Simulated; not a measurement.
**Pressure against volume: YIn**

```
CELL_PARAMETERS angstrom
3.81000 0.00000 0.00000
0.00000 3.81000 0.00000
0.00000 0.00000 3.81000
ATOMIC_POSITIONS crystal
Y 0.50000 0.50000 0.50000
In 0.00000 0.00000 0.00000
```

The cell comes from COD entry 1539397, which wasn't checked; take it as a given geometry.

Spin–orbit coupling is left out, though it moves levels of the heavy atoms by tenths of an eV or more.

All numbers are computed: DFT, PBEsol, all-electron LAPW, scalar-relativistic; DFT, PBEsol, PAW with the program's default frozen-core files, scalar-relativistic.

For LAPW: a Γ-centred 10×10×10 k mesh, Fermi–Dirac smearing of 0.03 eV, basis error target 0.5 meV/atom, no spin polarisation. PAW takes a cutoff of 420 eV at this cell (files made with PBE, cores remade for this functional). The runs share mesh, smearing and spin set-up. Plane-wave (PAW) pressures include the program's estimate of the Pulay term.

The cell above is scaled evenly, with fractional coordinates and shape held.

```
V/V(cell)  V (Å³/atom)  P, LAPW (GPa)  P, PAW (GPa)  free energy over the lowest listed, PAW (meV/atom)
   0.9400       25.994          -1.31         -1.32                                                 0.0
   0.9600       26.547          -2.50         -2.50                                                 6.6
   0.9800       27.100              ?             ?                                                   ?
   0.9900       27.377          -4.04         -4.05                                                23.7
   1.0000       27.653          -4.50         -4.51                                                31.1
   1.0100       27.930          -4.93         -4.94                                                39.2
   1.0200       28.206          -5.34         -5.35                                                48.1
   1.0400       28.759          -6.09         -6.10                                                67.9
   1.0600       29.312          -6.76         -6.77                                                90.1
```

**Question.** Fill in the row V/V(cell) = 0.9800.

**Answer.** P, LAPW (GPa) = -3.56, P, PAW (GPa) = -3.56, free energy over the lowest listed, PAW (meV/atom) = 17.1.

Cost: 16 timed runs behind this (inputs of 2 atoms) took 5.2 to 30 s of wall time each (median 22 s), on one thread of Arm Neoverse V1. Launch command: `dft run input.yaml --threads 1 --pin off --max-ram 3072MiB --backend cpu --events-out ev --progress --plain --runs-dir out`. The hosts were shared with other jobs. The program was a development build.
